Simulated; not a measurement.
CmTl (CrB-type structure)

Computed with an electronic-structure code (plane waves, PAW, 420 eV cutoff): PBE, scalar-relativistic, collinear spin, 10×10×8 k-mesh, Gaussian smearing of 0.05 eV; PAW files: the program's generated set soft_2.

```xyz
4
Lattice="1.9402 -6.1668 0.0000 1.9402 6.1668 0.0000 0.0000 0.0000 5.0260" Properties=species:S:1:pos:R:3 pbc="T T T"
Cm    1.9402   -4.3160    1.2565
Cm    1.9402    4.3160    3.7695
Tl    1.9402   -1.0330    1.2565
Tl    1.9402    1.0330    3.7695
```

The cell came from substitution into a structure type; no database entry of this phase was matched, which doesn't show that none exists.

Magnetic state: ferromagnetic, site spin moments Cm 7.02 μB.

Cell and atoms are those of this level's equilibrium.

Path: Γ–Y–C0 | Σ0–Γ–Z–A0 | E0–T–Y | Γ–S–R–Z–T, with Γ = (0.000, 0.000, 0.000), Y = (-0.500, 0.500, 0.000), C0 = (-0.275, 0.725, 0.000), Σ0 = (0.275, 0.275, 0.000), Z = (0.000, 0.000, 0.500), A0 = (0.275, 0.275, 0.500), E0 = (-0.275, 0.725, 0.500), T = (-0.500, 0.500, 0.500), S = (0.000, 0.500, 0.000), R = (0.000, 0.500, 0.500) in reciprocal vectors of the calculation's cell.

Is it a metal or an insulator, and if it has a gap, where are the band edges on this path?

A metal: bands cross the Fermi level.

Bands as a text map, energy in eV from the Fermi level (dashes), each leg drawn with the same width, + spin up, o spin down, # both:
```
  4.86 |#o +oo+# #   #o+o###ooo             # ooo###o    # # ++     o   
  4.57 |   oo+o  o ##+ +#   #o+#o#  ++ + o  o +#+  o o++#o++   #o##+ o  
  4.29 |  o#+   o o++  oo    ## + oo  +   oo       +++oo  +oooo +  oo oo
  4.00 |oo#o#o#o  +    +#oooo+     +###+  oo +o+ooo #     oo++       ooo
  3.71 |+#####o oo    +o+#+++++++ +    o+  oo#+##+##+o+++oo+  ++++++    
  3.43 |oo#++ +#o o   + + oo+++  +  oo   o  # o+ o +o+ooo#          +   
  3.14 |o+  ++   + oo+o++ooo#o+++++   o o+ + o  +oo o+ooo  ###o+++++ +  
  2.86 | o +oo#o+#+++o  +# +++o ooo#++ o  ++ o##o + +o###o#+  +o    + ++
  2.57 |++#####++ oooo +o+++ o o      + oo#o# o##++# o   ++     ooooo###
  2.29 |## oooo#++ooooo+oo## oo     ++++o#o#o##oo#oo++++++           ooo
  2.00 |ooo    o#o+++o+ o#o##+o        o    ##+  o#oo +++  +++      o   
  1.71 |o# ++++ o+ oo+ ooooo+o+o + +   ++    ++++ooo###oo++   ++ ooo    
  1.43 |++#   ++  #+++ o++++ +o # +   o +###+ o  ++#o    o      #  +++##
  1.14 |  +#++ + oo####oo   o ++   ooo  #  o+++++  +o#oooooooo o ++ o#  
  0.86 |   ooooo#o###o#o#o  ###ooooooooo    o##oo ooo#ooooooooooooo#+   
  0.57 |###########oooo#o####o##ooooooo#oooo#oo####o#o###ooooooo###ooooo
  0.29 |##oooooo#oooooo#####oooo# ooooooooooooooo###oooooooooooooooooooo
  0.00 |oo+-----oo-----#+oooo-o--o----+o-+++--#--oo+#----+-----#---o--++
 -0.29 |  o      +    ##    +  oo# +++  +  +        ##   +++++o ooo ++  
 -0.57 |oo #    o#####   oo++#o   #oooo+    +  o oo  +### o   +    +    
 -0.86 |++#o####+#     ##++o o+++ o +++      +++#++##   +o#ooo ++++     
 -1.14 | +++#####o    o+   oo o  #++            #   +o  o++# #          
 -1.43 |#o  #oo++ #ooo  o##       +o          ooo##o +oo  o # oo        
 -1.71 |  oo +++ ++++#+    +o  oo+  oo       o ++    +###o #++  ooo     
 -2.00 |+   +    o   +   ++++++    +++o       +  +++o     +   ++        
 -2.29 | +++     +     o+   +oo +           o+      + ++++o+    +  o    
 -2.57 |               +       +      +o      #      #   o+      ++ o   
 -2.86 |          o   o      ++         o   +         ###+         +    
        Γ    Y     CΣ     Γ    Z    AE    T     YΓ     S    R    Z     T
```

Without a U the 5f levels of Cm lie too near the Fermi level, so their share of the states there, and what hangs on it, is overstated. Spin–orbit coupling, which matters for such heavy elements, is left out. The run wasn't fully tested for a lower electronic state. Site moments are of spin, integrated over atomic spheres. The moments were started parallel, and the real magnetic order may be another.

Run time: the run behind this (4 atoms in its input, 2 SCF iterations) needed 4.7 min on 2 threads (processor not recorded). The program was a development build.
